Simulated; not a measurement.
LiHS in space group Ama2 (No. 40; Li on 4a, S on 4b, H on 4b) under volume change, r²SCAN (plane waves, PAW), shape and atoms relaxed at each volume.

```tsv
V (Å³/atom)	E − E(relaxed) (meV/atom)	P (GPa)	gap on the k-mesh (eV)
14.305	10.7	2.59	3.86
14.777	…	…	…
15.248	1.1	0.75	3.92
15.720	0.0	0.00	3.94
16.192	…	…	…
16.663	3.7	-1.18	3.97
17.135	7.8	-1.65	3.98
```

Task: Fill in the missing entries.

Result: 
- 16.192, E − E(relaxed) (meV/atom): 1.0
- 16.192, P (GPa): -0.63
- 16.192, gap on the k-mesh (eV): 3.96
- 14.777, E − E(relaxed) (meV/atom): 4.5
- 14.777, P (GPa): 1.62
- 14.777, gap on the k-mesh (eV): 3.88

Task: What does a third-order Birch–Murnaghan fit give for V₀, B₀ and B′?

Result: V₀ = 15.73 Å³/atom, B₀ = 22.8 GPa, B′ = 3.9.

Task: How does the gap respond to pressure near equilibrium?

Result: dE_g/d ln V ≈ 0.7 eV, so dE_g/dP = −(dE_g/d ln V)/B₀ ≈ -30 meV/GPa (for the gap sampled on this mesh).

The workflow started from an entry of the Crystallography Open Database (COD), which files this formula under 3 space groups. Whether it is the stable phase at ambient conditions was not checked. The cell was relaxed with r²SCAN under the symmetry of its start. At this level the phase is mechanically unstable.

Potentials: the later of the program's two PAW sets.
